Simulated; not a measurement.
KF (CsCl type), relaxed and computed with several functionals (plane waves, PAW).

```tsv
functional	a (Å)	gap (eV)	B₀ by P(V) fit (GPa)
HSE06	3.220	8.60	36.6
LDA	3.083	7.22	52.5
r²SCAN	[?]	[?]	[?]
```

**Question.** Some entries are withheld; supply them.

**Answer.** 
- r²SCAN, a (Å): 3.179
- r²SCAN, gap (eV): 7.72
- r²SCAN, B₀ by P(V) fit (GPa): 42.6

Not the usual ambient phase: KF, CsCl type. All cells were relaxed under the symmetry of their starts (and spin orders); stability against distortions was not tested throughout.

Potentials: the later of the program's two PAW sets.

The program is a plane-wave DFT code.
